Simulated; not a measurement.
NbNO (Pca2_1), relaxed with PBE (plane waves, PAW): a = 5.194 Å, b = 4.901 Å, c = 5.020 Å, α = β = γ = 90.00°.

```
Item                             Result
-------------------------------  ------
gap (eV)                           1.31
ΔH_f (eV/atom)                    -1.66
electron conductivity mass (mₑ)    0.67
```

Q: The same phase is relaxed and computed with PBEsol in the same code. What are the cell and these values now?

A: a = 5.124 Å, b = 4.857 Å, c = 4.965 Å, α = 90.00°, β = 90.00°, γ = 90.00°.

* **gap (eV)**: 1.38
* **ΔH_f (eV/atom)**: -1.78
* **electron conductivity mass (mₑ)**: 0.80

Typed or built starts, not in the databases checked: NbNO, Pca2_1 (Nb on 4a, O on 4a, N on 4a). Began spin-polarised and lost the moments: NbNO, Pca2_1 (Nb on 4a, O on 4a, N on 4a) with PBE; NbNO, Pca2_1 (Nb on 4a, O on 4a, N on 4a) with PBEsol. All cells were relaxed under the symmetry of their starts (and spin orders); stability against distortions was not tested throughout. Spin–orbit coupling is left out wherever it is not named.

Potentials: the earlier of the program's two PAW sets. The files were generated under PBE; for other functionals the program regenerates the frozen cores, and for LDA and PBEsol the local potential too.

The program is a plane-wave DFT code.

Formation energies count from the lowest solids of the elements computed at the same level, not from gases.
